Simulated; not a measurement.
TaCuN$_{2}$: stiffness from a series of strains

```xyz
4
Lattice="1.5680 0.9053 5.8127 -1.5680 0.9053 5.8127 0.0000 -1.8106 5.8127" Properties=species:S:1:pos:R:3 pbc="T T T"
Ta    0.0000    0.0000    8.7190
Cu    0.0000    0.0000    0.0000
N     0.0000    0.0000    2.0751
N     0.0000    0.0000   15.3629
```

Atom numbers follow the list: Ta1, Cu2, N3, N4.

The cell comes from COD entry 4030363, which wasn't checked; take it as a given geometry.

Spin–orbit coupling is left out, though it moves levels of the heavy atoms by tenths of an eV or more.

All numbers below come from DFT, PBEsol, all-electron LAPW, scalar-relativistic.

The runs use a Γ-centred 12×12×12 k mesh, Fermi–Dirac smearing of 0.05 eV, basis error target 1 meV/atom, no spin polarisation.

The strain is applied along the Cartesian axes of the cell as listed (the other components stay zero). Fractional coordinates are held (clamped ions).

σ is the change of stress from the unstrained cell, whose pressure is 17.30 GPa (positive in compression); in σ tension is positive, so slopes are stress–strain coefficients at that pressure.

Only quantities that a quadratic follows smoothly over the whole series are listed; rougher ones are left out.

```tsv
εzz	σzz (GPa)	σxx (GPa)
-0.0200	-4.48	-3.97
0.0000	0.00	0.00
0.0100	1.97	1.87
0.0200	3.79	3.67
```

Q: Fit the series and read off the stiffness at zero strain.

A: Least-squares fits y = p0 + p1 x + p2 x² to the rows give σzz (GPa): p1 = 207, p2 = -850; σxx (GPa): p1 = 191, p2 = -370. So C33 = 207 GPa and C13 = 191 GPa, for these axes.

Q: One run, at εzz = -0.0100, is withheld. Predict its row.

A: The fits give -2.16, -1.95; the run gave -2.14, -1.95.

Run times: 5 timed runs behind this (inputs of 4 atoms) needed 4.8 to 5.2 min of wall time each (median 5.1 min), on one thread of Arm Neoverse V1 or Arm Neoverse V2. Launch command: `dft run input.yaml --threads 1 --pin off --max-ram 4096MiB --backend cpu --events-out ev --progress --plain --runs-dir out`. The hosts were shared with other jobs. The program was a development build.
